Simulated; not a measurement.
## Polymorphs of Nd2BeCl

All numbers below come from an electronic-structure code, DFT PBE, scalar-relativistic, plane waves, PAW, and for the lanthanide a 4f-in-core norm-conserving potential. Settings: cutoff 660 eV, Γ-centred meshes spaced at most about 0.3 Å⁻¹, and about 0.25 Å⁻¹ or finer for metals (2π included), Gaussian smearing. No spin polarisation.

The zero of energy is the elements' standard structures at the same level (Cl₂ as a molecule); no fitted shifts are applied.

Temperature and zero-point effects are left out. The comparison covers the computed candidates alone. The k mesh leaves some 4 meV/atom of noise in the energy of each metallic cell. In P4/mmm at 24.3 Å³/atom, P-3m1, P4/mmm at 23.5 Å³/atom, Amm2 an odd number of valence electrons (the lanthanide is held trivalent, its 4f shell in the core) allows no gap without spin; another valence of the lanthanide, a larger cell or a magnetic state could open one.

Invented guesses were relaxed alike, and ends that match in structure were merged. ΔE counts from the first row. Coordination counts Be or Nd atoms around Cl (for each partner element, those within 1.25 times its shortest distance or 1.15 times the sum of covalent radii, where it is the nearest in units of that sum or under 1.3). The ends were matched against large subsets of the Crystallography Open Database and the Materials Project, so a missing match doesn't prove that a structure is unreported.

| # | reached from | type and space group | atoms | Å³/atom | coordination | ΔE (meV/atom) | gap on mesh (eV) | in databases |
| --- | --- | --- | --- | --- | --- | --- | --- | --- |
| 1 | CePrO2 type (I4_1/amd) | I4_1/amd (No. 141) | 8 | 24.5 | Cl 6 | 0 | 0.00 | no match |
| 2 | CaAgO2 type (P4/mmm) | P4/mmm (No. 123) | 4 | 24.3 | Cl 6 | 10 | 0.00 | no match |
| 3 | TlCdS2 type (P-3m1) | P-3m1 (No. 164) | 4 | 25.0 | Cl 6 | 86 | 0.00 | no match |
| 4 | Ga2CoNi type (P4/mmm) | P4/mmm (No. 123) | 4 | 23.5 | Cl 8 | 96 | 0.00 | no match |
| 5 | Ca2CuAg type (Amm2) | Amm2 (No. 38) | 4 | 23.6 | Cl 7 | 147 | 0.00 | no match |

The lowest: Space group I4_1/amd (No. 141), tetragonal, a = 5.777 Å, c = 11.728 Å. Nd has 3 Be at 2.88–2.89 Å, 3 Cl at 2.89–2.99 Å and 12 Nd at 4.04–4.20 Å; around Be lie 6 Nd at 2.88–2.89 Å; Cl has 6 Nd at 2.89–2.99 Å. Its energy over the elements is −0.67 eV/atom. It lies below the elements, which doesn't yet make it stable against other compounds or structures. An observed structure of this formula, if there is one, may be missing.

```
Nd Be Cl
1.0
    -2.88854    2.88854    5.86416
     2.88854   -2.88854    5.86416
     2.88854    2.88854   -5.86416
Nd Be Cl
4 2 2
Direct
  0.25483 0.25483 0.00000
  0.49517 0.99517 0.50000
  0.74517 0.74517 0.00000
  0.00483 0.50483 0.50000
  0.50000 0.50000 0.00000
  0.25000 0.75000 0.50000
  0.00000 0.00000 0.00000
  0.75000 0.25000 0.50000
```

The second: Space group P4/mmm (No. 123), tetragonal, a = 4.093 Å, c = 5.793 Å. Nd on its first site is surrounded by 4 Be at 2.89 Å, 2 Cl at 2.90 Å and 12 Nd at 4.09 Å; Nd on its second site has 4 Cl at 2.89 Å, 2 Be at 2.90 Å and 12 Nd at 4.09 Å; Be is surrounded by 6 Nd at 2.89–2.90 Å; around Cl lie 6 Nd at 2.89–2.90 Å. Counting Be or Nd atoms around Cl, the first and the second both have Cl 6. Cells relaxed within their symmetry can be saddle points. Some structure types and database cells were kept out of the candidates from the start, so a known form may be missing.

The lanthanide is trivalent by construction, without f bands, f moments or other valences. The reference runs of the other elements, and any phases without the lanthanide, used 420 eV, which shifts energies against them by under 10 meV/atom. The lanthanide's reference is the lowest of its hcp, dhcp and fcc cells.
